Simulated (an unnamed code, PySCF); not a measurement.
F2OS (SMILES O=S(F)F): properties at several levels of theory

```csv
quantity,value,level,conditions
dipole moment,2.06 D,"HF/def2-TZVPD, PySCF",[1]
dipole moment,1.77 D,"M06-2X/def2-TZVPD, PySCF",[2]
dipole moment,1.48 D,"PBE/def2-TZVPD, PySCF",[1]
dipole moment,1.47 D,"PBE/def2-TZVPD, PySCF",[2]
highest occupied level,-13.67 eV,"HF/def2-TZVPD, PySCF",[1]
highest occupied level,-11.25 eV,"M06-2X/def2-TZVPD, PySCF",[2]
highest occupied level,-8.31 eV,"PBE/def2-TZVPD, PySCF",[1]
highest occupied level,-8.23 eV,"PBE/def2-TZVPD, PySCF",[2]
mean static polarisability,24.3 bohr³,"HF/def2-TZVPD, PySCF",[1]
mean static polarisability,26.0 bohr³,"M06-2X/def2-TZVPD, PySCF",[2]
mean static polarisability,28.2 bohr³,"PBE/def2-TZVPD, PySCF",[1]
mean static polarisability,27.9 bohr³,"PBE/def2-TZVPD, PySCF",[2]
orbital gap,15.09 eV,"HF/def2-TZVPD, PySCF",[1]
orbital gap,10.81 eV,"M06-2X/def2-TZVPD, PySCF",[2]
orbital gap,5.81 eV,"PBE/def2-TZVPD, PySCF",[1]
orbital gap,5.89 eV,"PBE/def2-TZVPD, PySCF",[2]
atomisation energy,311.1 kcal/mol,"CCSD(T)/CBS(cc-pV(Q+d)Z,cc-pV(5+d)Z) + [CCSDT(Q) - CCSD(T)]/cc-pV(D+d)Z + core + X2C, the unnamed code",[3]
atomisation energy De,1290.3 kJ/mol,"RI-MP2/CBS(aug-cc-pV(T+d)Z,aug-cc-pV(Q+d)Z)+[CCSD(T)-MP2]/aug-cc-pV(T+d)Z, the unnamed code",[4]
```

[1] gas phase, geometry B3LYP-D3(BJ)/def2-TZVP. [2] gas phase, geometry PBE0-D3(BJ)/def2-TZVP. [3] electronic, to ground-state atoms. No spin-orbit coupling. [4] geometry B3LYP-D3(BJ)/def2-TZVP (unnamed code). Frozen core, no spin-orbit coupling.

Levels differ between rows, so values are not all on one footing.
